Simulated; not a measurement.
## Phonons of AcP in the zincblende structure

Computed with an electronic-structure code (plane waves, PAW, 600 eV cutoff): PBEsol, scalar-relativistic, no spin polarisation, Gaussian smearing of 0.05 eV; PAW files: the program's generated set soft_2.

```yaml
crystal:
  lattice:
    - [0.00000, 3.39334, 3.39334]
    - [3.39334, 0.00000, 3.39334]
    - [3.39334, 3.39334, 0.00000]
  atoms:
    - { symbol: Ac, position: [0.00000, 0.00000, 0.00000] }
    - { symbol: P, position: [0.25000, 0.25000, 0.25000] }
```

The structure was built from a prototype; whether the compound forms in it isn't claimed.

Force constants come from finite displacements in a 2×2×2 supercell (the unit cell's 6×6×6 k-mesh, folded to it); the long-range dipole term is included. Masses typed (u): Ac 227.0. Points in reciprocal vectors of this cell: Γ = (0.000, 0.000, 0.000), X = (-0.500, -0.500, 0.000), U = (-0.375, -0.375, 0.250), K = (-0.375, 0.000, 0.375), L = (0.000, 0.000, 0.500), W = (-0.500, -0.250, 0.250).

Question: Is the structure dynamically stable along this path, and where does the spectrum end?

Answer: Yes: no branch is imaginary beyond numerical noise. The highest frequency is 285 cm⁻¹, at Γ. Points that don't fit the supercell are interpolated. The lowest branch at L is only 24 cm⁻¹, so the structure is close to an instability there.

Frequencies at the named points (cm⁻¹, imaginary ones negative):
| point | ω (cm⁻¹) |
| --- | --- |
| Γ | 0 0 0 237 237 285 |
| X | 49 49 107 212 212 266 |
| U | 43 69 99 216 226 252 |
| K | 43 69 99 216 226 252 |
| L | 24 24 102 227 227 262 |
| W | 60 61 98 216 234 243 |

Question: What does the harmonic approximation give for the vibrational free energy, entropy and heat capacity?

Answer: Zero-point energy 27.4 meV/atom.
```json
{"T (K)": "100", "F_vib (meV/atom)": "18.1", "S (J/K per mole of atoms)": "18.6", "C_V (J/K per mole of atoms)": "16.8"}
{"T (K)": "200", "F_vib (meV/atom)": "-8.7", "S (J/K per mole of atoms)": "32.2", "C_V (J/K per mole of atoms)": "22.1"}
{"T (K)": "300", "F_vib (meV/atom)": "-47.2", "S (J/K per mole of atoms)": "41.5", "C_V (J/K per mole of atoms)": "23.6"}
{"T (K)": "400", "F_vib (meV/atom)": "-94.0", "S (J/K per mole of atoms)": "48.4", "C_V (J/K per mole of atoms)": "24.2"}
{"T (K)": "500", "F_vib (meV/atom)": "-147.0", "S (J/K per mole of atoms)": "53.8", "C_V (J/K per mole of atoms)": "24.4"}
{"T (K)": "600", "F_vib (meV/atom)": "-205.2", "S (J/K per mole of atoms)": "58.3", "C_V (J/K per mole of atoms)": "24.6"}
{"T (K)": "700", "F_vib (meV/atom)": "-267.7", "S (J/K per mole of atoms)": "62.1", "C_V (J/K per mole of atoms)": "24.7"}
{"T (K)": "800", "F_vib (meV/atom)": "-333.8", "S (J/K per mole of atoms)": "65.4", "C_V (J/K per mole of atoms)": "24.7"}
{"T (K)": "900", "F_vib (meV/atom)": "-403.1", "S (J/K per mole of atoms)": "68.3", "C_V (J/K per mole of atoms)": "24.8"}
{"T (K)": "1000", "F_vib (meV/atom)": "-475.3", "S (J/K per mole of atoms)": "70.9", "C_V (J/K per mole of atoms)": "24.8"}
```

The highest mode, 285 cm⁻¹, is worth 410 K. At 300 K the heat capacity has reached 95 % of the classical limit 3R = 24.9 J/K per mole of atoms: a mode at k_BT already holds 92 % of its classical share, and one at 1.5 k_BT 83 %.

Cost: 100 s on 4 threads of Arm Neoverse V1, on a shared host, peak memory 3.9 GiB.

 Spin–orbit coupling, which matters for such heavy elements, is left out.
